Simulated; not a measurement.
**Na₂Te (Fm-3m) at 4 levels of theory**

One geometry, relaxed with PBE; plane waves with PAW potentials, scalar-relativistic unless the row names spin-orbit coupling. Gaps are the least over mesh and band path; pressure is positive in compression, and isn't given for hybrids.

```
Na Te
1.0
     0.00000    3.66421    3.66421
     3.66421    0.00000    3.66421
     3.66421    3.66421    0.00000
Na Te
2 1
Cartesian
  5.4963 5.4963 5.4963
  1.8321 1.8321 1.8321
  0.0000 0.0000 0.0000
```

| level | cutoff (eV) | k mesh | gap (eV) | pressure (GPa) |
| --- | --- | --- | --- | --- |
| PBE | 420 | 6×6×6 | 2.03 | 0.0 |

Task: What comes out on the same cell with r2SCAN, HSE06, PBE with spin-orbit coupling?

Result:
```csv
level,cutoff (eV),k mesh,gap (eV),pressure (GPa)
r2SCAN,500,6×6×6,2.61,-0.4
HSE06,420,4×4×4,2.83,-
PBE with spin-orbit coupling,420,6×6×6,1.80,0.0
```

Spin-orbit coupling matters for the bands of heavy elements and enters only rows that name it.

The cell was relaxed from a distorted copy of a database structure.

Timing: 5 of the runs behind this (inputs of 3 atoms) needed 3.9 s to 3.5 min of wall time each (median 39 s), on one thread of Intel Xeon at 2.7 GHz. Of these: PBE cell relaxation, 3.9 s; HSE06 single point, 3.5 min. Each time covers all that its run computed. The hosts were shared with other jobs. The program was a development build.
